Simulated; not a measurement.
### Question
Each is relaxed and computed with r²SCAN in a plane-wave PAW code. Which is the only metal?
A) VSi2, P6_222 (V on 3d, Si on 6j)
B) SiO2, P6_322 (Si on 4f, O on 6g, O on 2c)
C) SiC, 6H polytype
D) VCu3Se4, P-43m (V on 1a, Cu on 3d, Se on 4e)

### Answer
A, VSi2, P6_222 (V on 3d, Si on 6j). VSi2: metal; SiC: gap 2.39 eV (indirect); SiO2: gap 6.17 eV (indirect); VCu3Se4: gap 0.99 eV (indirect). Not the usual ambient phase: SiO2, P6_322 (Si on 4f, O on 6g, O on 2c). Standing as an ambient phase not checked: VCu3Se4, P-43m (V on 1a, Cu on 3d, Se on 4e). All cells were relaxed under the symmetry of their starts (and spin orders); stability against distortions was not tested throughout. Rows with no word on spin ran without spin polarisation. Spin–orbit coupling is left out wherever it is not named.

Potentials: the later of the program's two PAW sets.
